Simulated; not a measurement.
A run. Input:

Input:
```yaml
crystal:
  lattice:
    - [3.3311280886, 0.0, 0.0]
    - [-1.6655640443, 2.884841548, 0.0]
    - [0.0, 0.0, 36.0]
  periodic: [true, true, false]
  atoms:
    - { symbol: F, position: [0.3333333333, 0.6666666667, 0.4309671931] }
    - { symbol: Hf, position: [0.6666666667, 0.3333333333, 0.4682195146] }
    - { symbol: N, position: [0.0, 0.0, 0.5] }
    - { symbol: Hf, position: [0.3333333333, 0.6666666667, 0.5317804854] }
    - { symbol: F, position: [0.6666666667, 0.3333333333, 0.5690328069] }
kpoints:
  mp_grid: { grid: [24, 24, 1] }
basis: { xc_grid: 2 }
hamiltonian:
  xc: pbe
  pseudopotentials: { kind: paw }
scf:
  occupations: { method: gaussian, width: 0.05 }
relax:
  f_tol: 0.005
  max_steps: 150
output:
  eigenvalues: true
  stress: true
  write_potential: true
  volumetric_format: []
```

Output (shortened):

```
WARN output.stress: scf.convergence.dr2_threshold = 2.5e-8 eV (the default of a walk held to its f_tol) is looser than the 5e-10 eV advised for a printed …
Pseudopotential: F, paw, valence charge 7
Pseudopotential: Hf, paw, valence charge 26
Pseudopotential: N, paw, valence charge 5
Functional definition: PBE
Crystal: 5 atoms, lattice volume = 345.952 Å³
Basis set: ecut = 420 eV, 6841 PW (Γ), exchange–correlation on 48×48×486 points (8 copies of the dense FFT grid, shifted against one another)
Bands: 43, of which v1, the nominal top of the filled ones, is band 36 counted from 1 (35 counted from 0)
Symmetry: 12 space group operations
Space group: P-3m1 (ITA 164), of the structure as read, at distance tolerance 7.0e-5 Å
k-points: 61 of 576
SCF iter   1: F=—  HF=-33449.194584 eV  |F-HF|=—  |Δ(HF+E_count)|=         —  Δρ=3.31e-3  dr2=3.60e-2  ethr=1.77e-3  ⟨swp⟩=11.7  Hψ=15355  notcnv=0
preconditioner: auto → LDOS
SCF iter   2: F=—  HF=-33449.191814 eV  |F-HF|=—  |Δ(HF+E_count)|=   2.77e-3  Δρ=2.69e-3  dr2=1.51e-2  ethr=5.07e-5  ⟨swp⟩=3.7  Hψ=7796  notcnv=0  defer=101
SCF iter   3: F=—  HF=-33449.188521 eV  |F-HF|=—  |Δ(HF+E_count)|=   3.29e-3  Δρ=4.77e-4  dr2=6.12e-4  ethr=2.13e-5  ⟨swp⟩=3.0  Hψ=5238  notcnv=0  defer=101
SCF iter   4: F=—  HF=-33449.188588 eV  |F-HF|=—  |Δ(HF+E_count)|=   6.69e-5  Δρ=8.58e-5  dr2=2.40e-5  ethr=8.62e-7  ⟨swp⟩=4.2  Hψ=7006  notcnv=0  defer=101
SCF iter   5: F=—  HF=-33449.188606 eV  |F-HF|=—  |Δ(HF+E_count)|=   1.87e-5  Δρ=3.29e-5  dr2=4.67e-6  ethr=3.38e-8  ⟨swp⟩=3.3  Hψ=5998  notcnv=0  defer=101
SCF iter   6: F=—  HF=-33449.188608 eV  |F-HF|=—  |Δ(HF+E_count)|=   1.37e-6  Δρ=1.48e-5  dr2=5.17e-7  ethr=8.80e-10  ⟨swp⟩=27.9  Hψ=40870  notcnv=0
SCF iter   7: F=-33449.188608 eV  HF=-33449.188608 eV  |F-HF|=7.32e-8  |Δ(HF+E_count)|=   3.36e-7  Δρ=5.02e-6  dr2=8.34e-8  ethr=7.29e-10  ⟨swp⟩=17.2  Hψ=34337  notcnv=0
SCF 1 converged in 7 iterations: F = -33449.188608 eV  dr2 = 8.34e-8
relax step   1: F+E_penalty+E_count = -33449.18860826 eV  Δ(F+E_penalty+E_count) = +0.000e0 eV  max|allowed force component| = 2.842e-1 eV/Å  Δτ_max = 0.0000 Å  (7 SCF iters, dr2 threshold 6.25e-7 eV, accepted)
Crystal: 5 atoms, lattice volume = 345.952 Å³
iter 1 solved again at ethr=9.60e-5 eV; its pass at ethr=3.10e-3 eV (dr2=6.82e-2 eV) is discarded
SCF iter   1: F=—  HF=-33449.190242 eV  |F-HF|=—  |Δ(HF+E_count)|=         —  Δρ=4.79e-3  dr2=6.77e-2  ethr=9.60e-5  ⟨swp⟩=3.4  Hψ=10804  notcnv=0  defer=108
preconditioner: auto → LDOS
SCF iter   2: F=—  HF=-33449.178012 eV  |F-HF|=—  |Δ(HF+E_count)|=   1.22e-2  Δρ=2.68e-3  dr2=1.84e-2  ethr=9.54e-5  ⟨swp⟩=4.1  Hψ=6345  notcnv=0  defer=109
SCF iter   3: F=—  HF=-33449.173401 eV  |F-HF|=—  |Δ(HF+E_count)|=   4.61e-3  Δρ=8.52e-4  dr2=1.80e-3  ethr=2.60e-5  ⟨swp⟩=3.1  Hψ=6086  notcnv=0  defer=108
SCF iter   4: F=—  HF=-33449.172959 eV  |F-HF|=—  |Δ(HF+E_count)|=   4.43e-4  Δρ=1.31e-4  dr2=4.08e-5  ethr=2.54e-6  ⟨swp⟩=3.5  Hψ=6103  notcnv=0  defer=107
SCF iter   5: F=—  HF=-33449.173008 eV  |F-HF|=—  |Δ(HF+E_count)|=   4.90e-5  Δρ=4.56e-5  dr2=7.07e-6  ethr=7.11e-9  ⟨swp⟩=34.0  Hψ=46208  notcnv=0
iter 6 did not close the SCF: its close was put off until two iterations running show no level that it waits for move by more than its bar …
SCF iter   6: F=-33449.173007 eV  HF=-33449.173008 eV  |F-HF|=1.09e-6  |Δ(HF+E_count)|=   4.49e-7  Δρ=2.66e-5  dr2=2.15e-6  ethr=7.11e-9  ⟨swp⟩=21.8  Hψ=38033  notcnv=0
SCF iter   7: F=-33449.173009 eV  HF=-33449.173008 eV  |F-HF|=1.97e-7  |Δ(HF+E_count)|=   2.44e-7  Δρ=5.56e-6  dr2=9.22e-8  ethr=3.02e-9  ⟨swp⟩=17.4  Hψ=32089  notcnv=0
SCF 2 converged in 7 iterations: F = -33449.173009 eV  dr2 = 9.22e-8
relax step   2: F+E_penalty+E_count = -33449.17300861 eV  Δ(F+E_penalty+E_count) = +1.560e-2 eV  max|allowed force component| = 7.450e-1 eV/Å  Δτ_max = 0.0978 Å  (7 SCF iters, dr2 threshold 5.05e-6 eV, rejected (line search))
Crystal: 5 atoms, lattice volume = 345.952 Å³
SCF iter   1: F=—  HF=-33449.211957 eV  |F-HF|=—  |Δ(HF+E_count)|=         —  Δρ=2.69e-3  dr2=2.16e-2  ethr=2.93e-4  ⟨swp⟩=4.6  Hψ=6520  notcnv=0  defer=100
preconditioner: auto → LDOS
SCF iter   2: F=—  HF=-33449.207274 eV  |F-HF|=—  |Δ(HF+E_count)|=   4.68e-3  Δρ=1.30e-3  dr2=4.27e-3  ethr=3.04e-5  ⟨swp⟩=3.8  Hψ=7032  notcnv=0  defer=97
SCF iter   3: F=—  HF=-33449.206423 eV  |F-HF|=—  |Δ(HF+E_count)|=   8.51e-4  Δρ=3.68e-4  dr2=3.79e-4  ethr=6.01e-6  ⟨swp⟩=3.2  Hψ=5485  notcnv=0  defer=97
SCF iter   4: F=—  HF=-33449.206339 eV  |F-HF|=—  |Δ(HF+E_count)|=   8.40e-5  Δρ=9.09e-5  dr2=2.17e-5  ethr=5.34e-7  ⟨swp⟩=3.7  Hψ=6500  notcnv=0  defer=97
SCF iter   5: F=—  HF=-33449.206567 eV  |F-HF|=—  |Δ(HF+E_count)|=   2.28e-4  Δρ=3.36e-5  dr2=4.45e-6  ethr=3.06e-8  ⟨swp⟩=3.3  Hψ=6344  notcnv=0  defer=97
SCF iter   6: F=—  HF=-33449.206567 eV  |F-HF|=—  |Δ(HF+E_count)|=   1.97e-7  Δρ=1.35e-5  dr2=8.11e-7  ethr=6.26e-9  ⟨swp⟩=3.0  Hψ=5884  notcnv=0  defer=97
iter 7 did not close the SCF: its close was put off until two iterations running show no level that it waits for move by more than its bar …
SCF iter   7: F=-33449.206568 eV  HF=-33449.206568 eV  |F-HF|=3.81e-8  |Δ(HF+E_count)|=   4.32e-7  Δρ=3.73e-6  dr2=5.44e-8  ethr=1.41e-10  ⟨swp⟩=27.4  Hψ=38173  notcnv=0
iter 8 did not close the SCF: its close was put off until two iterations running show no level that it waits for move by more than its bar …
SCF iter   8: F=-33449.206568 eV  HF=-33449.206568 eV  |F-HF|=1.21e-8  |Δ(HF+E_count)|=   5.15e-8  Δρ=1.77e-6  dr2=1.04e-8  ethr=7.66e-11  ⟨swp⟩=13.2  Hψ=28332  notcnv=0
SCF iter   9: F=-33449.206568 eV  HF=-33449.206568 eV  |F-HF|=4.80e-9  |Δ(HF+E_count)|=   1.22e-8  Δρ=3.43e-7  dr2=1.87e-10  ethr=1.46e-11  ⟨swp⟩=12.4  Hψ=26456  notcnv=0
SCF 3 converged in 9 iterations: F = -33449.206568 eV  dr2 = 1.87e-10
relax step   3: F+E_penalty+E_count = -33449.20656794 eV  Δ(F+E_penalty+E_count) = -1.796e-2 eV  max|allowed force component| = 1.387e-2 eV/Å  Δτ_max = 0.0459 Å  (9 SCF iters, accepted)
Crystal: 5 atoms, lattice volume = 345.952 Å³
SCF iter   1: F=—  HF=-33449.206383 eV  |F-HF|=—  |Δ(HF+E_count)|=         —  Δρ=8.08e-5  dr2=2.21e-5  ethr=2.88e-7  ⟨swp⟩=2.7  Hψ=5271  notcnv=0  defer=1
preconditioner: auto → LDOS
SCF iter   2: F=—  HF=-33449.206592 eV  |F-HF|=—  |Δ(HF+E_count)|=   2.09e-4  Δρ=4.39e-5  dr2=5.09e-6  ethr=3.12e-8  ⟨swp⟩=3.8  Hψ=6090  notcnv=0  defer=5
SCF iter   3: F=—  HF=-33449.206592 eV  |F-HF|=—  |Δ(HF+E_count)|=   5.14e-8  Δρ=1.24e-5  dr2=4.28e-7  ethr=7.17e-9  ⟨swp⟩=3.1  Hψ=5302  notcnv=0  defer=5
SCF iter   4: F=—  HF=-33449.206592 eV  |F-HF|=—  |Δ(HF+E_count)|=   1.24e-7  Δρ=2.90e-6  dr2=2.51e-8  ethr=6.02e-10  ⟨swp⟩=3.5  Hψ=6104  notcnv=0  defer=5
SCF iter   5: F=-33449.206592 eV  HF=-33449.206592 eV  |F-HF|=2.57e-8  |Δ(HF+E_count)|=   9.74e-8  Δρ=1.07e-6  dr2=4.11e-9  ethr=3.52e-11  ⟨swp⟩=21.1  Hψ=32041  notcnv=0
SCF 4 converged in 5 iterations: F = -33449.206592 eV  dr2 = 4.11e-9
relax step   4: F+E_penalty+E_count = -33449.20659239 eV  Δ(F+E_penalty+E_count) = -2.446e-5 eV  max|allowed force component| = 6.118e-4 eV/Å  Δτ_max = 0.0017 Å  (5 SCF iters, accepted)
WARN: The output density's exchange-correlation potential varies sharply where the density is thin …
the relaxation is at rest under the 12 symmetry operations that the run kept from its start: a minimum is not shown …
SCF converged after 5 iterations
Stability not checked: this state was not tested for a lower state beside it, because too few of the mixer's solves of this state at the end of the SCF gave a …
Free energy (F): -33449.206592 eV
Harris-Foulkes:  -33449.206592 eV  (|F-HF|=2.57e-8)
Internal energy: -33449.204645 eV  (E = F + TS)
E sigma→0 (E₀):  -33449.205619 eV
Entropy (-TS):   -0.001947 eV (-0.389 meV/atom)
Fermi energy:    -3.262126 eV
--- Per-component energies (eV) ---
  E_band       = -1506.402025
  E_kinetic    = 1392.496079
  E_local      = -356183.785919  (includes V_loc(G=0)·N_el)
  E_nonlocal   = -2297.225350
  E_hartree    = 176847.087524
  E_xc         = -819.831045
  E_vxc        = -813.984744  (∫ρ·V_xc dr)
  E_paw        = -14380.502056  (= ΣΔE_a)
  E_vpaw       = 2701.933989  (= ΣTr[D̂ρ^β])
  E_aug_tail   = 0.004182  (compensation charges beyond the density's cutoff)
  E_ewald      = 161992.551940
  E_smearing   = -0.001947  (= −TS)
  E_closure    = 0.000000  (closes the sum)
  Σ components = -33449.206592   (vs F -33449.206592, Δ=0.00e0)
  [band-id]    e_kinetic+e_local+e_nonlocal+2·e_hartree+e_vxc+e_vpaw+e_augmentation_tail = -1506.386713   (vs E_band -1506.402025, Δ=1.53e-2)
--- Forces (eV/Å), atoms counted from 1 ---
  atom   1  F      0.00000000     0.00000000    -0.00028436
  atom   2  Hf     0.00000000     0.00000000    -0.00061180
  atom   3  N      0.00000000     0.00000000     0.00000000
  atom   4  Hf     0.00000000     0.00000000     0.00061180
  atom   5  F      0.00000000     0.00000000     0.00028436
  max |Σ_I F_I| component: 4.63e-18 eV/Å
--- 2D stress c σ (N/m, compression-positive) ---
       -3.738718       0.000000       0.000000
        0.000000      -3.738718       0.000000
        0.000000       0.000000       0.000000
  P = ½ c Tr σ = -3.7387 N/m
--- Band table (eV; the first three rows and the last of 61) ---
  k-point 0: bands = ["-66.4443", "-66.3660", "-35.7061", "-35.0221", "-35.0221", "-34.9943", "-34.8868", "-34.8868", "-29.3896", "-29.3288", "-20.0737", "-16.3984", "-16.3984", "-16.3833", "-16.3471", "-16.3471", "-16.3312", "-16.3178", "-16.3178", …
  k-point 1: bands = ["-66.4436", "-66.3659", "-35.7022", "-35.0579", "-35.0258", "-34.9684", "-34.8960", "-34.8869", "-29.3858", "-29.3274", "-20.0650", "-16.3978", "-16.3976", "-16.3827", "-16.3471", "-16.3468", "-16.3305", "-16.3179", "-16.3179", …
  k-point 2: bands = ["-66.4416", "-66.3656", "-35.6910", "-35.1139", "-35.0363", "-34.9448", "-34.9190", "-34.8873", "-29.3751", "-29.3235", "-20.0396", "-16.3959", "-16.3953", "-16.3809", "-16.3472", "-16.3461", "-16.3286", "-16.3182", "-16.3181", …
  k-point 60: bands = ["-66.3785", "-66.3785", "-35.5303", "-35.5303", "-35.5146", "-35.1142", "-34.9975", "-34.9975", "-29.2389", "-29.2389", "-19.5144", "-16.3609", "-16.3609", "-16.3498", "-16.3328", "-16.3293", "-16.3293", "-16.3170", "-16.3170", …
  ° read free of the cell's end (the report's vacuum.weakly_bound_levels)
--- Relaxed structure (4 steps of the walk, 3 accepted, 0 SCFs on fresh bases) ---
  F+E_penalty+E_count = -33449.20659239 eV   max|allowed force component| = 6.118e-4 eV/Å
  cell:  # Å, volume = 345.9520 Å³
    - [3.3311280886072163, 0.0, 0.0]
    - [-1.6655640443036082, 2.88484154799375, 0.0]
    - [0.0, 0.0, 36.0]
  atoms:
    - { symbol: F, position: [0.33333333333333337, 0.6666666666666667, 0.43228895419331614] }
    - { symbol: Hf, position: [0.6666666666666667, 0.33333333333333337, 0.46883087355852654] }
    - { symbol: N, position: [0.0, 0.0, 0.5] }
    - { symbol: Hf, position: [0.33333333333333337, 0.6666666666666667, 0.5311691264414734] }
    - { symbol: F, position: [0.6666666666666667, 0.33333333333333337, 0.5677110458066837] }
```

Cost: about 6 core-minutes (a rough figure) on shared cores.

This run is a variant of the relaxed cell: strain +2 % along x, +2 % along y, atoms relaxed.

The layer was typed in or built on a layer type; whether it exists free-standing was not checked. The strained cell keeps its size and symmetry.

Potentials: the later of the program's two PAW sets.

The program is a plane-wave DFT code.
